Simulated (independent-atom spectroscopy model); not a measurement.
Angle-resolved photoemission from 0.42 nm GaN on InP

Model calculation of the angle-resolved photoelectron peak ratio of a uniform film on a substrate, with effective attenuation lengths from TPP-2M inelastic mean free paths (nominal band gaps) corrected for elastic scattering by the single-scattering albedo, Dirac-Hartree-Slater cross sections, magic-angle geometry in the dipole approximation. Angles are from the surface normal. Film GaN (5.89 g/cm³) on InP (4.81 g/cm³), photon energy 5414.7 eV, peaks Ga 2s (film) and In 2p3/2 (substrate).

Attenuation lengths: 5.47 nm for the film peak in the film, 2.50 nm for the substrate peak in the film and 2.98 nm in the substrate.

The ratio is R = R∞·[1 − exp(−d/(L_f cos θ))]/exp(−d/(L_s cos θ)), with L_f and L_s the first two lengths and R∞ = 0.5568 the ratio of the bulk signals, which holds the third.

| emission angle (°) | film/substrate ratio |
| --- | --- |
| 0 | 0.0487 |
| 10 | 0.0495 |
| 20 | 0.0522 |
| 30 | 0.0573 |
| 40 | 0.0661 |
| 45 | 0.0726 |
| 50 | 0.0814 |
| 55 | 0.0935 |
